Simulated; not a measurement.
hypothetical Ta (diamond)

```
CELL_PARAMETERS angstrom
      0.00000     6.00347     6.00347
      3.00173     3.00173     6.00347
      3.00173     3.00173     0.00000
ATOMIC_POSITIONS crystal
  Ta 0.00000 0.75000 0.75000
  Ta 0.50000 0.75000 0.75000
  Ta 0.00000 0.50000 0.50000
  Ta 0.50000 0.50000 0.50000
```

A phonon eigenvector at X = (0.5, 0.5, 0.0) is frozen into this cell: atom i moves by Q times the vector below, so Q is the largest atomic displacement, in Å. The cell is held. It is one choice among 2 degenerate patterns. (q is in reciprocal vectors of the primitive cell; the cell shown is doubled to hold the pattern.)

```csv
atom,x,y,z
Ta1,0.000,-1.000,0.000
Ta2,0.000,1.000,0.000
Ta3,-1.000,0.000,0.000
Ta4,1.000,0.000,0.000
```

Level of theory: PBEsol (plane waves to 420 eV, PAW, scalar-relativistic). k mesh 13×13×13 (Γ-centred), Fermi-Dirac smearing 0.05 eV. E stands for the smeared free energy. Compression counts positive. With partly filled bands, energies and forces of such displacements shift with the k mesh and the smearing. Spin-orbit coupling is left out, though Ta is heavy. Ta is run without spin polarisation. Ta was placed on the diamond prototype; in this space group it isn't among the measured cells at hand, so it is a hypothetical phase, unless it forms under other conditions; the measured ambient cells at hand have space group No. 229. Ta was relaxed with its symmetry unable to fall. ΔE is measured from the undisplaced structure.

Question: Predict the ΔE (meV/cell) and P (GPa) at Q (Å) = -0.440, -0.330, -0.220, 0.110, 0.220, 0.330, 0.550, 0.660.

Answer: 
```
Q (Å)   ΔE (meV/cell)  P (GPa)
------  -------------  -------
-0.440          -2308     -9.7
-0.330          -1448     -6.1
-0.220           -695     -3.0
0.110            -183     -0.8
0.220            -695     -3.0
0.330           -1448     -6.1
0.550           -3160    -13.3
0.660           -3915    -17.0
```

(For displaced atoms, the force is minus the slope of the energy, and its curvature is a force constant, which sets phonon frequencies.)
